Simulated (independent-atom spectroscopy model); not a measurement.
Calculated for a thin film: kinematic factor at the mean atomic weight, Rutherford cross section in the laboratory frame with L'Ecuyer screening, area = atoms × cross section. Energy loss, isotope splitting and nuclear resonances are left out, resolution is ideal, and atoms about as light as the ion give no peak. Conditions: 2 MeV ⁴He ions, scattering angle 170°.

**Question.** Which composition gives this spectrum?

```tsv
energy (keV)	relative intensity
1527	6.5
1816	100.0
1854	30.6
```

In this model the signal per atom, relative to the largest, is 0.106 for the peak at 1527, 0.654 for the peak at 1816, 1.00 for the peak at 1854.

A. Ho₁₀Co₂Bi
B. Ho₅Co₂Bi
C. Ho₆CoBi₂
D. Ho₁₂Co₅Bi

**Answer.** B. Assignments: 1527 Co, 1816 Ho, 1854 Bi. Intensity over signal per atom gives Co 6.5/0.106 ≈ 61, Ho 100.0/0.654 ≈ 150, Bi 30.6/1.00 ≈ 31, in the ratio 2 : 5 : 1.
